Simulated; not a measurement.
Formation energy of PaPb₃ in the TiAl3-type structure

Method: PBE, scalar-relativistic; collinear spin; PAW, 420 eV, 10×10×5 k-mesh, Gaussian smearing of 0.05 eV. The datasets are the program's generated set soft_2.

The structure was built from a prototype; whether the compound forms in it isn't claimed.

Symmetry: I4/mmm, No. 139, tetragonal system. Conventional cell: a = 4.618 Å, b = 4.618 Å, c = 10.744 Å, α = 90.00°, β = 90.00°, γ = 90.00°. Pa (site symmetry 4/mmm) has 12 Pb at 3.27 to 3.54 Å as nearest neighbours. Pb (site symmetry 4/mmm) is surrounded by 4 Pa at 3.27 Å and 8 Pb at 3.54 Å. Around Pb (site symmetry -4m2) lie 8 Pb at 3.27 to 3.54 Å and 4 Pa at 3.54 Å. (Shells end 15 % past the nearest neighbour.)

The elements were computed in their standard states with the same datasets, cutoff and functional (metals past bismuth relaxed, though not below 94.5 % of their measured volumes, the rest of the way estimated from pressure and bulk modulus). The compound's run is antiferromagnetic, with site spin moments Pa 0.66, -0.66 μB. Total energies depend on the potentials used, so only differences within one code and one set of settings carry meaning.

Energy of the relaxed cell (8 atoms, smearing extrapolated to zero): -98733.645 eV. Elements, in eV/atom: Pa -13647.811, Pb -11906.418.

**Question.** What is the formation energy?

**Answer.** [-98733.645 − (2 × -13647.811 + 6 × -11906.418)] / 8 = 0.06 eV/atom, or 6 kJ per mole of atoms.

The value is for 0 K, without zero-point energy. A positive value means that this structure is unstable even against the elements at this level.

Scalar-relativistic only: spin–orbit splittings of the heavy atoms' levels are missing. The run wasn't fully tested for a lower electronic state. Site moments are of spin, integrated over atomic spheres.

Time and hardware: the run behind this (8 atoms in its input, 3 SCF iterations) took 4.7 min on 2 threads (processor not recorded). The program was a development build.
